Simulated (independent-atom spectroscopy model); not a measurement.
# BiW₂Br₈O₂: electron backscattering and penetration

Material: BiW₂Br₈O₂, density 4.923 g/cm³ (from a DFT-relaxed cell). Monte Carlo simulation with 6000 electron tracks, free-atom Dirac elastic cross sections and the Joy-Luo stopping power; no straggling, secondaries or channelling.

Input settings:

```yaml
task: "sem"
elements: ["Bi", "W", "Br", "O"]
counts: [1, 2, 8, 2]
density: 4.923   # g/cm^3
beam_energy: [3, 7, 30]   # keV
tilt: 45   # deg
```

Beam tilt 45° from the normal.

| beam (keV) | backscatter coefficient | mean exit energy / beam energy | depth holding 99 % of tracks (nm) | median deposition depth (nm) | radius holding 90 % of exits (nm) |
| --- | --- | --- | --- | --- | --- |
| 3 | 0.46 | 0.74 | 110 | 27 | 56 |
| 7 | 0.49 | 0.75 | 360 | 94 | 210 |
| 30 | 0.50 | 0.78 | 3600 | 990 | 2000 |

Run: 1.1 s of CPU time on 1 thread of Intel(R) Xeon(R) Processor @ 2.60GHz (shared host), peak memory 0.87 GiB.
